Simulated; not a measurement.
BaMoO₃ (cubic perovskite), relaxed with r²SCAN (plane waves, PAW): a = 4.0386 Å, b = 4.0386 Å, c = 4.0386 Å, α = 90.00°, β = 90.00°, γ = 90.00°.

```
Property        Value
--------------  -----
ΔH_f (eV/atom)  -2.59
```

Q: The same phase is relaxed and computed with PBE in the same code. What are the cell and these values now?

A: a = b = c = 4.060 Å, α = β = γ = 90.00°.

- ΔH_f (eV/atom): -2.37

Standing as an ambient phase not checked: BaMoO3, cubic perovskite. All cells were relaxed under the symmetry of their starts (and spin orders); stability against distortions was not tested throughout. Rows with no word on spin ran without spin polarisation. No Hubbard U is applied. Spin–orbit coupling is left out wherever it is not named.

Potentials: the later of the program's two PAW sets.

The program is a plane-wave DFT code.

Formation energies count from the lowest solids of the elements computed at the same level, not from gases.
